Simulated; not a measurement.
Given:

SiO2 (space group Fd-3m)

```
CELL_PARAMETERS angstrom
      0.00000     3.68909     3.68909
      3.68909     0.00000     3.68909
      3.68909     3.68909     0.00000
ATOMIC_POSITIONS crystal
  Si 0.75000 0.75000 0.75000
  Si 0.50000 0.50000 0.50000
  O  0.62500 0.62500 0.12500
  O  0.62500 0.12500 0.62500
  O  0.62500 0.62500 0.62500
  O  0.12500 0.62500 0.62500
```

A phonon eigenvector at Γ is frozen into this cell: atom i moves by Q times the vector below, so Q is the largest atomic displacement, in Å. The cell is held. It is one choice among 2 degenerate patterns.

```csv
atom,x,y,z
O3,-0.285,-0.520,-0.805
O4,-0.285,0.520,0.805
O5,0.285,0.520,-0.805
O6,0.285,-0.520,0.805
```

Atoms not listed stay in place.

Computed with LDA (plane waves to 420 eV, PAW, scalar-relativistic). k mesh 8×8×8 (Γ-centred), Fermi-Dirac smearing 0.05 eV. E stands for the smeared free energy. SiO2 was relaxed with its symmetry unable to fall. This is a high-temperature form of SiO2. The zero of ΔE is the undisplaced structure.

The scan covers Q from -0.100 to 0.100 Å in 13 points.

Q: Is this a single well or a double well?

A: A single well with its minimum at or next to zero displacement.

Q: Is the energy the same for equal positive and negative displacements?

A: Even: the same for both signs.

Q: Which space group does the distorted structure have?

A: F222 (No. 22), lowered from Fd-3m.

Q: What is the energy change at Q = 0.100 Å?

A: 141.4 meV/cell.

Q: What harmonic wavenumber does the curvature at Q = 0 give?

A: 345 cm⁻¹.

(For displaced atoms, the force is minus the slope of the energy, and its curvature is a force constant, which sets phonon frequencies.)
